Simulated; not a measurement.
A starting guess for YGe$_{2}$:

```yaml
crystal:
  lattice:
    - [-1.84304, 1.84304, 4.51093]
    - [1.84304, -1.84304, 4.51093]
    - [1.84304, 1.84304, -4.51093]
  atoms:
    - { symbol: Y, position: [0.00000, 0.00000, 0.00000] }
    - { symbol: Ge, position: [0.33530, 0.33530, 0.00000] }
    - { symbol: Ge, position: [0.66470, 0.66470, 0.00000] }
```

**Question.** What pressure and largest force component does PBE (plane waves, PAW) find here?

**Answer.** 6.3 GPa and 0.53 eV/Å.

**Question.** Cell and atoms are relaxed under the start's symmetry. What changes?

**Answer.** The volume grows by 4.3 % and the energy changes by -180 meV/atom; space group I4/mmm. Structure at the end of this first relaxation, on a coarse k-mesh:
```yaml
crystal:
  lattice:
    - [-1.78567, 1.78567, 5.00981]
    - [1.78567, -1.78567, 5.00981]
    - [1.78567, 1.78567, -5.00981]
  atoms:
    - { symbol: Y, position: [0.00000, 0.00000, 0.00000] }
    - { symbol: Ge, position: [0.30418, 0.30418, 0.00000] }
    - { symbol: Ge, position: [0.69582, 0.69582, 0.00000] }
```

A made-up cell: these elements were put on the sites of a structure type; neither database checked (COD, Materials Project) lists it. Whether it is the stable phase at ambient conditions was not checked. The cell was relaxed with PBE under the symmetry of its start; its stability against distortions is not shown here. No spin polarisation was allowed.

Potentials: the later of the program's two PAW sets.
